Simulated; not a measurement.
## Relaxation of BeZn2Bi2

All numbers below come from an electronic-structure code, DFT r2SCAN, scalar-relativistic, plane waves, PAW. Settings: 500 eV cutoff, 12×12×6 k-mesh, Gaussian smearing of 0.10 eV, no spin polarisation.

What was changed in SrZn2Sb2: Sb → Bi, Sr → Be on all its sites, cell and atoms relaxed.

Spin–orbit coupling is left out, which can shift energies with elements as heavy as these.

Command:

```bash
dft run input.yaml --threads 1 --pin off --max-ram 2560MiB --backend cpu --events-out ev --progress --plain --runs-dir out
```

Input:

```yaml
crystal:
  lattice:
    - [4.1516626025, 0.0, 0.0]
    - [-2.0758313013, 3.5954452817, 0.0]
    - [0.0, 0.0, 7.3846805068]
  atoms:
    - { symbol: Be, position: [0.0, 0.0, 0.0] }
    - { symbol: Zn, position: [0.3333333333, 0.6666666667, 0.5824047162] }
    - { symbol: Zn, position: [0.6666666667, 0.3333333333, 0.4175952838] }
    - { symbol: Bi, position: [0.3333333333, 0.6666666667, 0.193315283] }
    - { symbol: Bi, position: [0.6666666667, 0.3333333333, 0.806684717] }
basis:
  ecutwfc: 500
kpoints:
  mp_grid: { grid: [12, 12, 6] }
hamiltonian:
  xc: r2scan
scf:
  occupations: { method: gaussian, width: 0.1 }
output:
  forces: true
  stress: true
  eigenvalues: true
relax:
  adjacent_minimum: "off"
  f_tol: 0.01
  max_steps: 60
  cell: { stress_tol: 0.1 }
```

F is the free energy. Steps run on the plane waves of an earlier cell, but the last one, and at times one on the way, on a freshly chosen basis, so a repeated geometry can differ a little in energy.

Steps:

```json
{"step": "1", "F − F(1) (eV)": "0.0000", "largest force component (eV/Å)": "0.036", "V (Å³/atom)": "22.046", "P (GPa)": "0.00"}
{"step": "2", "F − F(1) (eV)": "0.0005", "largest force component (eV/Å)": "0.054", "V (Å³/atom)": "22.130", "P (GPa)": "-0.18"}
{"step": "3", "F − F(1) (eV)": "-0.0006", "largest force component (eV/Å)": "0.002", "V (Å³/atom)": "22.068", "P (GPa)": "-0.03"}
{"step": "4", "F − F(1) (eV)": "-0.0006", "largest force component (eV/Å)": "0.002", "V (Å³/atom)": "22.068", "P (GPa)": "-0.03"}
```

Relaxed structure:

```cif
data_structure
_symmetry_space_group_name_H-M 'P 1'
_symmetry_Int_Tables_number 1
_cell_length_a 4.1572
_cell_length_b 4.1572
_cell_length_c 7.3725
_cell_angle_alpha 90.000
_cell_angle_beta 90.000
_cell_angle_gamma 120.000
_cell_volume 110.34
loop_
_atom_site_label
_atom_site_type_symbol
_atom_site_fract_x
_atom_site_fract_y
_atom_site_fract_z
_atom_site_occupancy
Be1 Be 0.00000 0.00000 0.00000 1
Zn1 Zn 0.33333 0.66667 0.58179 1
Zn2 Zn 0.66667 0.33333 0.41821 1
Bi1 Bi 0.33333 0.66667 0.19425 1
Bi2 Bi 0.66667 0.33333 0.80575 1
```

The structure is trigonal, space group P-3m1 (No. 164). Conventional cell: a = 4.157 Å, b = 4.157 Å, c = 7.372 Å, α = 90.00°, β = 90.00°, γ = 120.00°. Be (site symmetry -3m) is surrounded by 6 Bi at 2.79 Å. Zn (site symmetry 3m) is surrounded by 3 Zn at 2.69 Å and 4 Bi at 2.86 to 2.91 Å. Around Bi (site symmetry 3m) lie 3 Be at 2.79 Å and 4 Zn at 2.86 to 2.91 Å.

The run converged. Time: 4.5 min on 1 thread of Arm Neoverse V1, on a shared host, peak memory 0.85 GiB.